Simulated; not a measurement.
InGaSbAs:
```xyz
4
Lattice="4.2985 0.0000 0.0000 0.0000 4.3349 0.0000 0.0000 0.0000 6.1570" Properties=species:S:1:pos:R:3 pbc="T T T"
In     0.0000     0.0000     6.0495
As     0.0000     2.1674     4.5169
Ga     2.1492     2.1674     3.1788
Sb     2.1492     0.0000     1.6656
```

Relaxed with r²SCAN. Special points in fractions of this cell's reciprocal vectors: Γ (0.000, 0.000, 0.000); X (0.500, 0.000, 0.000); S (0.500, 0.500, 0.000); Y (0.000, 0.500, 0.000); Z (0.000, 0.000, 0.500); U (0.500, 0.000, 0.500); R (0.500, 0.500, 0.500); T (0.000, 0.500, 0.500).

**Question.** List the band energies nearest the Fermi level at these points for plane-wave PAW r²SCAN.

**Answer.** In eV from the Fermi level; about four levels below and three above (degenerate sets whole), none deeper than 8.9 eV; points with the same levels are listed once.

```json
[
 {"k": "Γ", "below": "-2.76 -0.42 -0.22 -0.13", "above": "0.00 1.41 1.83"},
 {"k": "X", "below": "-3.33 -3.15 -1.55 -1.25", "above": "2.27 2.39 4.61"},
 {"k": "S", "below": "-2.85 -2.84 -2.55 -2.53", "above": "1.32 1.32 1.56"},
 {"k": "Y", "below": "-3.45 -3.08 -2.04 -0.58", "above": "1.45 3.40 4.47"},
 {"k": "Z", "below": "-2.40 -2.11 -1.49 -1.04", "above": "1.42 1.78 2.72"},
 {"k": "U", "below": "-1.49 -1.33 -1.30 -1.20", "above": "0.51 0.83 4.10"},
 {"k": "R", "below": "-3.45 -3.35 -3.25 -3.20", "above": "3.85 3.93 4.16"},
 {"k": "T", "below": "-2.02 -1.37 -1.30 -0.46", "above": "0.09 1.43 3.85"}
]
```

Space group Pmm2. The start of the workflow was typed in or built on a structure type; neither database checked (COD, Materials Project) lists it. Whether it is the stable phase at ambient conditions was not checked. Symmetry was held in the r²SCAN relaxation; its stability against distortions is not shown here. The Fermi level of a semimetal is unsure by some 0.05 eV on such meshes. Scalar-relativistic: spin–orbit coupling is off unless named, which matters more the heavier the elements.

Potentials: the earlier of the program's two PAW sets. The files were generated under PBE; for other functionals the program regenerates the frozen cores, and for LDA and PBEsol the local potential too.
